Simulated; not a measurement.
# Is this Hf7S stable against decomposition?

Level of theory: DFT PBE, scalar-relativistic, plane waves, PAW. Settings: cutoff 420 eV, Γ-centred meshes spaced at most about 0.3 Å⁻¹, and about 0.25 Å⁻¹ or finer for metals (2π included), Gaussian smearing. No spin polarisation.

The zero of energy is the elements' standard structures at the same level; no fitted shifts are applied.

These are static total energies at zero pressure. These runs have no spin–orbit coupling, which can matter for Hf. The reference form of S is held partly by dispersion forces, which this level lacks.

The competitors are the elements and 4 reference phases of this chemical system (from databases or known types: Hf2S, HfS, HfS2, HfS3), relaxed at the same level; other known phases may be missing.

The candidate was reached from: SbPt7 type (Fm-3m).

```xyz
8
Lattice="0.0000 4.3894 4.3894 4.3894 0.0000 4.3894 4.3894 4.3894 0.0000" Properties=species:S:1:pos:R:3 pbc="T T T"
Hf    4.3894    4.3894    4.3894
Hf    2.1947    0.0000    2.1947
Hf    0.0000    2.1947    2.1947
Hf    4.3894    2.1947    2.1947
Hf    2.1947    4.3894    2.1947
Hf    2.1947    2.1947    0.0000
Hf    2.1947    2.1947    4.3894
S     0.0000    0.0000    0.0000
```

Q: Is it stable, and against what?

A: Not stable. Its formation energy is 0.004 eV/atom. The lowest competing mixture at this composition is this:

| phase | space group | source | share of atoms | ΔE_f (eV/atom) |
| --- | --- | --- | --- | --- |
| Hf | - | element | 0.6250 | -0.0011 |
| Hf2S | P6_3/mmc (No. 194) | Materials Project | 0.3750 | -1.025 |

The lowest database cell of Hf (-0.0011) lies slightly below the reference, hence the non-zero entry.

The mixture lies at -0.385 eV/atom, and the candidate lies 0.39 eV/atom above it. The candidate matches no cell in the subsets of the Crystallography Open Database and the Materials Project at hand. A phase this far over the hull is unlikely to be made.
